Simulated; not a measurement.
Input:

Input:
```yaml
crystal:
  lattice:
    - [3.1931321289, 0.0, 0.0]
    - [-1.5965660644, 2.7653335412, 0.0]
    - [0.0, 0.0, 5.0454347916]
  atoms:
    - { symbol: Hf, position: [0.3333333333, 0.6666666667, 0.75] }
    - { symbol: Hf, position: [0.6666666667, 0.3333333333, 0.25] }
kpoints:
  mp_grid: { grid: [15, 15, 8] }
hamiltonian:
  xc: r2scan
  dispersion: d4
  pseudopotentials: { paw: { folder: ./paw }, kind: paw }
scf:
  occupations: { method: gaussian, width: 0.1 }
relax:
  f_tol: 0.01
  max_steps: 60
  cell: { stress_tol: 0.008 }
output: { eigenvalues: true }
```

Output (shortened):

```
Pseudopotential: Hf, paw, valence charge 26
Functional definition: r2SCAN
Crystal: 2 atoms, lattice volume = 44.552 Å³
Basis set: ecut = 500 eV, 1117 PW (Γ), exchange–correlation on 96×96×160 points (64 copies of the dense FFT grid, shifted against one another)
Bands: 32, of which v1, the nominal top of the filled ones, is band 26 counted from 1 (25 counted from 0)
Symmetry: 24 space group operations
Space group: P63/mmc (ITA 194), of the structure as read, at distance tolerance 3.5e-5 Å
k-points: 135 of 1800
iter 1 solved again at ethr=1.07e-3 eV; its pass at ethr=3.10e-3 eV (dr2=5.55e-1 eV) is discarded
SCF iter   1: F=—  HF=-31467.667835 eV  |F-HF|=—  |Δ(HF+E_count)|=         —  Δρ=3.33e-2  dr2=5.54e-1  dr2_τ=4.66e-2  ethr=1.07e-3  ⟨swp⟩=1.0  Hψ=19598  notcnv=0
preconditioner: auto → Kerker (q_TF=auto, 2.800 Å⁻¹)
SCF iter   2: F=—  HF=-31467.742458 eV  |F-HF|=—  |Δ(HF+E_count)|=   7.46e-2  Δρ=2.44e-2  dr2=3.02e-1  dr2_τ=4.45e-3  ethr=1.07e-3  ⟨swp⟩=2.0  Hψ=5106  notcnv=0
SCF iter   3: F=—  HF=-31467.732537 eV  |F-HF|=—  |Δ(HF+E_count)|=   9.92e-3  Δρ=8.10e-3  dr2=1.40e-2  dr2_τ=4.22e-3  ethr=5.81e-4  ⟨swp⟩=2.0  Hψ=8575  notcnv=0  defer=12
SCF iter   4: F=—  HF=-31467.714680 eV  |F-HF|=—  |Δ(HF+E_count)|=   1.79e-2  Δρ=2.45e-3  dr2=1.20e-3  dr2_τ=2.07e-4  ethr=2.70e-5  ⟨swp⟩=2.0  Hψ=7400  notcnv=0  defer=12
SCF iter   5: F=—  HF=-31467.714751 eV  |F-HF|=—  |Δ(HF+E_count)|=   7.13e-5  Δρ=1.00e-3  dr2=3.72e-4  dr2_τ=3.22e-5  ethr=2.31e-6  ⟨swp⟩=2.0  Hψ=7815  notcnv=0  defer=12
SCF iter   6: F=—  HF=-31467.714846 eV  |F-HF|=—  |Δ(HF+E_count)|=   9.48e-5  Δρ=2.19e-4  dr2=1.39e-5  dr2_τ=1.70e-6  ethr=7.15e-7  ⟨swp⟩=2.0  Hψ=7538  notcnv=0  defer=12
SCF iter   7: F=—  HF=-31467.714852 eV  |F-HF|=—  |Δ(HF+E_count)|=   5.50e-6  Δρ=6.73e-5  dr2=1.99e-6  dr2_τ=7.08e-8  ethr=2.67e-8  ⟨swp⟩=2.0  Hψ=7817  notcnv=0  defer=12
SCF iter   8: F=-31467.714852 eV  HF=-31467.714852 eV  |F-HF|=5.06e-8  |Δ(HF+E_count)|=   7.99e-7  Δρ=1.44e-5  dr2=8.84e-8  dr2_τ=1.89e-9  ethr=1.92e-10  ⟨swp⟩=5.4  Hψ=20359  notcnv=0
the search or the solves at the SCF's close seem to have found levels that the self-consistency loop had missed (the run counts 1) …
SCF 1 converged in 8 iterations: F = -31467.714852 eV  dr2 = 8.84e-8
relax step   1: F+E_penalty+E_count = -31467.71485249 eV  Δ(F+E_penalty+E_count) = +0.000e0 eV  max|allowed force component| = 3.053e-16 eV/Å  Δτ_max = 0.0000 Å  P = -0.086 GPa  Ω = 44.552 Å³  (8 SCF iters, dr2 threshold 1.00e-7 eV, accepted)
Crystal: 2 atoms, lattice volume = 44.468 Å³
Basis set: ecut = 500 eV, 1105 PW (Γ), exchange–correlation on 96×96×160 points (64 copies of the dense FFT grid, shifted against one another)
iter 1 solved again at ethr=1.38e-8 eV; its pass at ethr=3.10e-3 eV (dr2=7.18e-6 eV) is discarded
SCF iter   1: F=—  HF=-31467.714608 eV  |F-HF|=—  |Δ(HF+E_count)|=         —  Δρ=1.73e-4  dr2=8.32e-6  dr2_τ=2.01e-4  ethr=1.38e-8  ⟨swp⟩=3.0  Hψ=22806  notcnv=0
preconditioner: auto → Kerker (q_TF=auto, 2.800 Å⁻¹)
SCF iter   2: F=—  HF=-31467.714875 eV  |F-HF|=—  |Δ(HF+E_count)|=   2.68e-4  Δρ=5.44e-5  dr2=8.00e-7  dr2_τ=6.59e-7  ethr=1.38e-8  ⟨swp⟩=2.7  Hψ=8035  notcnv=0
SCF iter   3: F=—  HF=-31467.714876 eV  |F-HF|=—  |Δ(HF+E_count)|=   4.89e-7  Δρ=3.71e-5  dr2=4.41e-7  dr2_τ=2.16e-8  ethr=2.27e-10  ⟨swp⟩=6.2  Hψ=20241  notcnv=0
SCF iter   4: F=-31467.714876 eV  HF=-31467.714876 eV  |F-HF|=1.91e-9  |Δ(HF+E_count)|=   2.33e-7  Δρ=8.04e-6  dr2=1.94e-8  dr2_τ=1.33e-9  ethr=2.27e-10  ⟨swp⟩=4.0  Hψ=19043  notcnv=0
SCF 2 converged in 4 iterations: F = -31467.714876 eV  dr2 = 1.94e-8
relax step   2: F+E_penalty+E_count = -31467.71487618 eV  Δ(F+E_penalty+E_count) = -2.369e-5 eV  max|allowed force component| = 3.146e-16 eV/Å  Δτ_max = 0.0000 Å  P = +0.121 GPa  Ω = 44.468 Å³  energy of the carried Pulay correction = +9.950e-6 eV  (4 SCF …
Crystal: 2 atoms, lattice volume = 44.518 Å³
iter 1 solved again at ethr=2.08e-9 eV; its pass at ethr=3.10e-3 eV (dr2=1.08e-6 eV) is discarded
SCF iter   1: F=—  HF=-31467.714830 eV  |F-HF|=—  |Δ(HF+E_count)|=         —  Δρ=6.92e-5  dr2=1.13e-6  dr2_τ=4.53e-5  ethr=2.08e-9  ⟨swp⟩=3.1  Hψ=22786  notcnv=0
preconditioner: auto → Kerker (q_TF=auto, 2.800 Å⁻¹)
SCF iter   2: F=—  HF=-31467.714893 eV  |F-HF|=—  |Δ(HF+E_count)|=   6.26e-5  Δρ=2.33e-5  dr2=1.23e-7  dr2_τ=1.07e-7  ethr=2.08e-9  ⟨swp⟩=3.0  Hψ=8165  notcnv=0
SCF iter   3: F=-31467.714893 eV  HF=-31467.714893 eV  |F-HF|=2.55e-8  |Δ(HF+E_count)|=   9.41e-8  Δρ=1.48e-5  dr2=6.32e-8  dr2_τ=4.42e-9  ethr=1.47e-10  ⟨swp⟩=5.9  Hψ=18289  notcnv=0
SCF 3 converged in 3 iterations: F = -31467.714893 eV  dr2 = 6.32e-8
relax step   3: F+E_penalty+E_count = -31467.71489301 eV  Δ(F+E_penalty+E_count) = -1.683e-5 eV  max|allowed force component| = 2.220e-16 eV/Å  Δτ_max = 0.0000 Å  P = -0.003 GPa  Ω = 44.518 Å³  energy of the carried Pulay correction = +4.117e-6 eV  (3 SCF …
Crystal: 2 atoms, lattice volume = 44.518 Å³
iter 1 solved again at ethr=1.16e-8 eV; its pass at ethr=3.10e-3 eV (dr2=6.03e-6 eV) is discarded
SCF iter   1: F=—  HF=-31467.714888 eV  |F-HF|=—  |Δ(HF+E_count)|=         —  Δρ=1.47e-5  dr2=6.26e-8  dr2_τ=3.83e-9  ethr=1.16e-8  ⟨swp⟩=4.0  Hψ=28989  notcnv=0
preconditioner: auto → Kerker (q_TF=auto, 2.800 Å⁻¹)
SCF iter   2: F=—  HF=-31467.714888 eV  |F-HF|=—  |Δ(HF+E_count)|=   3.80e-7  Δρ=9.87e-6  dr2=3.23e-8  dr2_τ=1.28e-9  ethr=1.20e-10  ⟨swp⟩=2.0  Hψ=6728  notcnv=0
SCF iter   3: F=—  HF=-31467.714888 eV  |F-HF|=—  |Δ(HF+E_count)|=   1.39e-8  Δρ=1.86e-6  dr2=7.16e-10  dr2_τ=7.28e-11  ethr=6.22e-11  ⟨swp⟩=2.0  Hψ=7527  notcnv=0
SCF iter   4: F=—  HF=-31467.714888 eV  |F-HF|=—  |Δ(HF+E_count)|=  8.44e-10  Δρ=1.18e-6  dr2=4.13e-10  dr2_τ=5.66e-11  ethr=1.38e-12  ⟨swp⟩=2.0  Hψ=7837  notcnv=0
SCF iter   5: F=—  HF=-31467.714888 eV  |F-HF|=—  |Δ(HF+E_count)|=  1.82e-10  Δρ=3.99e-7  dr2=7.22e-11  dr2_τ=2.65e-12  ethr=7.95e-13 (applied; sched 1.00e-12)  ⟨swp⟩=2.0  Hψ=7778  notcnv=0
SCF iter   6: F=—  HF=-31467.714888 eV  |F-HF|=—  |Δ(HF+E_count)|=    0.00e0  Δρ=1.96e-7  dr2=1.61e-11  dr2_τ=3.34e-13  ethr=1.39e-13 (applied; sched 1.00e-12)  ⟨swp⟩=2.0  Hψ=6741  notcnv=0
SCF iter   7: F=—  HF=-31467.714888 eV  |F-HF|=—  |Δ(HF+E_count)|=  1.82e-11  Δρ=6.54e-8  dr2=1.46e-12  dr2_τ=2.67e-14  ethr=3.09e-14 (applied; sched 1.00e-12)  ⟨swp⟩=2.0  Hψ=6804  notcnv=0
SCF iter   8: F=-31467.714888 eV  HF=-31467.714888 eV  |F-HF|=1.46e-11  |Δ(HF+E_count)|=  1.09e-11  Δρ=1.35e-8  dr2=7.44e-14  dr2_τ=1.06e-15  ethr=1.00e-12  ⟨swp⟩=5.0  Hψ=17787  notcnv=0
SCF 4 converged in 8 iterations: F = -31467.714888 eV  dr2 = 7.44e-14
relax step   4: F+E_penalty+E_count = -31467.71488819 eV  Δ(F+E_penalty+E_count) = +4.816e-6 eV  max|allowed force component| = 9.252e-17 eV/Å  Δτ_max = 0.0000 Å  P = -0.003 GPa  Ω = 44.518 Å³  stress off target by 3.93e-3 GPa  SCF on the basis re-selected at …
basis re-selected at this cell: Δ(F+E_penalty+E_count) = +4.816e-6 eV, ΔP = +0.000 GPa vs the last step
the relaxation is at rest under the 24 symmetry operations that the run kept from its start: a minimum is not shown …
SCF converged after 8 iterations
Free energy (F): -31467.714888 eV
Harris-Foulkes:  -31467.714888 eV  (|F-HF|=1.46e-11)
Internal energy: -31467.708836 eV  (E = F + TS)
E sigma→0 (E₀):  -31467.711862 eV
Entropy (-TS):   -0.006053 eV (-3.026 meV/atom)
Fermi energy:    18.209630 eV
--- Per-component energies (eV) ---
  E_band       = -44.709482
  E_kinetic    = 817.815143
  E_local      = -12605.510342  (includes V_loc(G=0)·N_el)
  E_nonlocal   = 109.787384
  E_hartree    = 6145.835879
  E_xc         = -503.578052
  E_vxc        = -560.993744  (∫ρ·V_xc dr)
  E_paw        = -15440.003609  (= ΣΔE_a)
  E_vpaw       = -125.619387  (= ΣTr[D̂ρ^β])
  E_aug_tail   = 0.000169  (compensation charges beyond the density's cutoff)
  E_vtau       = 28.139539  (kinetic-family band-sum trace: ∫τ·v_τ [+ j·A + Jᵃ·Aᵃ] dr)
  E_ewald      = -9992.570496
  E_disp       = -0.128021  (pairwise vdW)
  E_core_change = 0.643108  (= ΣΔE_core)
  E_smearing   = -0.006053  (= −TS)
  E_closure    = 0.000000  (closes the sum)
  Σ components = -31467.714888   (vs F -31467.714888, Δ=0.00e0)
  [band-id]    e_kinetic+e_local+e_nonlocal+2·e_hartree+e_vxc+e_vpaw+e_augmentation_tail+e_vtau = -44.709479   (vs E_band -44.709482, Δ=2.82e-6)
--- Forces (eV/Å), atoms counted from 1 ---
  atom   1  Hf     0.00000000     0.00000000     0.00000000
  atom   2  Hf     0.00000000     0.00000000     0.00000000
  max |Σ_I F_I| component: 7.40e-17 eV/Å
--- Stress (GPa, compression-positive) ---
       -0.003930       0.000000       0.000000
        0.000000      -0.003930       0.000000
        0.000000       0.000000      -0.001231
  P = ⅓ Tr σ = -0.0030 GPa (-0.030 kbar)
--- Band table (eV; the first three rows and the last of 135) ---
  k-point 0: bands = ["-45.5327", "-45.4534", "-14.0137", "-13.2262", "-13.2262", "-13.0919", "-13.0919", "-13.0905", "6.0753", "6.1123", "6.1162", "6.1162", "6.1174", "6.1174", "6.1199", "6.1301", "6.1301", "6.1352", "6.1570", "6.1570", "6.2005", "6.2043", …
  k-point 1: bands = ["-45.5297", "-45.4564", "-13.9809", "-13.2211", "-13.2211", "-13.1282", "-13.0970", "-13.0970", "6.0758", "6.1066", "6.1066", "6.1142", "6.1157", "6.1250", "6.1250", "6.1292", "6.1292", "6.1366", "6.1603", "6.1603", "6.2007", "6.2042", …
  k-point 2: bands = ["-45.5212", "-45.4651", "-13.8865", "-13.2345", "-13.2067", "-13.2067", "-13.1117", "-13.1117", "6.0776", "6.1000", "6.1000", "6.1069", "6.1151", "6.1151", "6.1193", "6.1376", "6.1420", "6.1420", "6.1647", "6.1647", "6.2011", "6.2038", …
  k-point 134: bands = ["-45.4489", "-45.4489", "-13.7990", "-13.7990", "-13.5685", "-13.5685", "-13.2322", "-13.2322", "6.1128", "6.1128", "6.1147", "6.1147", "6.1271", "6.1271", "6.1334", "6.1334", "6.1347", "6.1347", "6.1382", "6.1382", "6.1803", "6.1803", …
--- Relaxed structure (3 steps of the walk, 3 accepted, 1 SCFs on fresh bases) ---
  F+E_penalty+E_count = -31467.71488819 eV   max|allowed force component| = 9.252e-17 eV/Å   (the final SCF, on the basis selected at the relaxed cell)
  cell:  # Å, volume = 44.5177 Å³
    - [3.193927338341809, -2.8874645048319894e-11, 0.0]
    - [-1.5969636691458984, 2.7660222128600602, 0.0]
    - [0.0, 0.0, 5.039087545074147]
  atoms:
    - { symbol: Hf, position: [0.3333333333333333, 0.6666666666666665, 0.75] }
    - { symbol: Hf, position: [0.6666666666666666, 0.3333333333333333, 0.24999999999999997] }
```

Cost: very roughly 70 core-seconds on shared cores.

Space group P6_3/mmc (hcp (Mg type)). Symmetry was held in the r²SCAN+D4 relaxation. The run is not spin-polarised. The pairwise dispersion correction was not fitted to metals. Spin–orbit coupling is left out wherever it is not named.

Potentials: the earlier of the program's two PAW sets. The files were generated under PBE; for other functionals the program regenerates the frozen cores, and for LDA and PBEsol the local potential too.

The program is a plane-wave DFT code.
